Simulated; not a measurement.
A geometry of ScF₃ away from equilibrium: step 15 of the relaxation of a generated cell, ScF3 placed in the AFLOW prototype A3B_hP8_194_h_c (D0_19, as in Ni3Sn). Computed with PBEsol (plane waves to 420 eV, PAW, scalar-relativistic). Γ-centred k-mesh 5×5×5 on the run's cell (coarser than for final values), Fermi–Dirac smearing 0.05 eV.

```xyz
8
Lattice="6.3388 0.0000 0.0000 -3.1694 5.4896 0.0000 0.0000 0.0000 2.9629" Properties=species:S:1:pos:R:3:forces:R:3 pbc="T T T" free_energy=-9037.897 pressure_GPa=2.5
F      3.1694     3.2327     0.7407    0.0000    0.0168    0.0000
F     -1.2149     4.3612     2.2222   -0.0145    0.0084    0.0000
F      1.9545     1.1284     0.7407   -0.0145   -0.0084    0.0000
F      0.0000     2.2568     2.2222    0.0000   -0.0168    0.0000
F      4.3843     1.1284     0.7407    0.0145   -0.0084    0.0000
F      1.2149     4.3612     2.2222    0.0145    0.0084    0.0000
Sc     0.0000     3.6597     0.7407    0.0000    0.0000    0.0000
Sc     3.1694     1.8299     2.2222    0.0000    0.0000    0.0000
```

Positions in Å, forces in eV/Å, free energy of the cell in eV (comparable only within this code, potentials and settings). Largest force: 0.02 eV/Å, on F1, F2, F3, F4, F5, F6 (atoms numbered as listed).

No spin polarisation in the result. Without a van der Waals term the distances between weakly bound units are poorly fixed.

The run could not lose the symmetry of its start.

The first start was generated by placing the elements on the sites of a structure type. A measured structure of ScF3 has the same space group, P6₃/mmc (No. 194); the sites were not compared with it.
